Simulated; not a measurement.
K$_{2}$PtCl$_{4}$:
```
K2PtCl4
1.0
    6.95707     0.00000     0.00000
    0.00000     6.95707     0.00000
    0.00000     0.00000     4.13036
K Pt Cl
2 1 4
Direct
  0.00000   0.50000   0.50000
  0.50000   0.00000   0.50000
  0.00000   0.00000   0.00000
  0.23330   0.76670   0.00000
  0.76670   0.23330   0.00000
  0.23330   0.23330   0.00000
  0.76670   0.76670   0.00000
```

Relaxed with PBEsol. Special points in fractions of this cell's reciprocal vectors: Γ (0.000, 0.000, 0.000); X (0.000, 0.500, 0.000); M (0.500, 0.500, 0.000); Z (0.000, 0.000, 0.500); R (0.000, 0.500, 0.500); A (0.500, 0.500, 0.500).

**Question.** List the band energies nearest the valence-band maximum at these points for PBEsol with spin–orbit coupling (plane waves, PAW).

**Answer.** In eV from the valence-band maximum; about four levels below and three above (degenerate sets whole), none deeper than 8.9 eV; points with the same levels are listed once.

```csv
k,below,above
Γ,-0.43 -0.43 -0.14 -0.14,2.52 2.52 3.42 3.42
X,-0.41 -0.41 -0.09 -0.09,2.19 2.19 4.67 4.67
M,-0.38 -0.38 0.00 0.00,1.61 1.61 5.37 5.37
Z,-0.30 -0.30 -0.07 -0.07,2.56 2.56 3.58 3.58
R,-0.30 -0.30 -0.06 -0.06,2.25 2.25 4.04 4.04
A,-0.22 -0.22 -0.07 -0.07,1.78 1.78 4.34 4.34
```

Space group P4/mmm. The workflow started from a Materials Project entry (that database holds measured and hypothetical structures alike); the Crystallography Open Database files this formula in space group No. 123, but the cells were not matched. Whether it is the stable phase at ambient conditions was not checked. Symmetry was held in the PBEsol relaxation; its stability against distortions is not shown here. No spin polarisation was allowed.

Potentials: the later of the program's two PAW sets.
